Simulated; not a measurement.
The relaxed structure here is a generated cell of AlFe: the first start was made by placing the elements on the sites of a structure type, and the end was not matched to a known phase here, so it may be hypothetical. Known forms of AlFe include space group No. 221.

A relaxed cell of AlFe (P4/nmm (No. 129)), relaxed on a k-mesh at least as fine as the one used below. Method: PBEsol (plane waves to 420 eV, PAW, scalar-relativistic). Γ-centred k-mesh 11×6×6 on the run's cell (coarser than for final values), Fermi–Dirac smearing 0.05 eV.

```
AlFe
1.0
    2.95588     0.00000     0.00000
    0.00000     5.91177     0.00000
    0.00000     0.00000     5.67529
Al Fe
4 4
Cartesian
  1.47794   0.00000   3.72475
  1.47794   2.95588   3.72475
  0.00000   1.47794   1.95054
  0.00000   4.43382   1.95054
  1.47794   0.00000   0.65910
  1.47794   2.95588   0.65910
  0.00000   1.47794   5.01620
  0.00000   4.43382   5.01620
```
Spin-polarised start, with parallel moments on Fe.

The atoms are displaced by (Å):

```
atom      ux      uy      uz
----  ------  ------  ------
Al1    0.015   0.153  -0.046
Al2    0.016   0.089  -0.006
Al3    0.197  -0.127   0.070
Al4   -0.158   0.109   0.095
Fe5   -0.064   0.001   0.090
Fe6    0.026   0.020   0.136
Fe7    0.035  -0.114   0.097
Fe8   -0.039  -0.036   0.071
```

Q: What forces (eV/Å) and pressure result?

A: 
```
atom     Fx     Fy     Fz
----  -----  -----  -----
Al1    0.24  -1.46   1.69
Al2   -0.25  -0.87   0.49
Al3   -1.98   2.16  -0.38
Al4    1.24  -0.94  -0.23
Fe5    0.96  -0.69  -0.87
Fe6   -0.20  -0.26  -0.51
Fe7   -0.30   1.49  -0.17
Fe8    0.28   0.57  -0.02
```

Pressure +1.9 GPa.

Q: Estimate the energy cost of the displacement in the harmonic approximation and compare with the calculation.

A: For a harmonic well ΔE = −½ Σ F·u = 0.922 eV a cell, or 115 meV/atom. The calculated energy relative to the undisplaced cell is +0.11 eV/atom, so the harmonic estimate holds well.

Spin state reached: ferromagnetic (net 0.84 μB/atom), from parallel starting moments; other spin orders were not run from this start.

The run that gave the undisplaced cell could not lose the symmetry of its start; a randomly shaken copy of 8 atoms returns to this structure.
